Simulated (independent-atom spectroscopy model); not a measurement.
# Rb₂SnF₆: ion backscattering

Material: Rb₂SnF₆, density 4.446 g/cm³ (from a DFT-relaxed cell). Simulated ion backscattering from a thin film (Rutherford cross sections with L'Ecuyer screening, mean atomic weights, no energy loss or resonances); ideal resolution, and atoms about as light as the ion give no peak.

Conditions: 3 MeV ⁷Li ions, scattering angle 170°.

```
energy (keV)  assignment  relative intensity  kinematic factor  cross section (b/sr)
         644           F                13.5            0.2146                0.0797
        2164          Rb               100.0            0.7214                  1.77
        2372          Sn                91.6            0.7907                  3.24
```
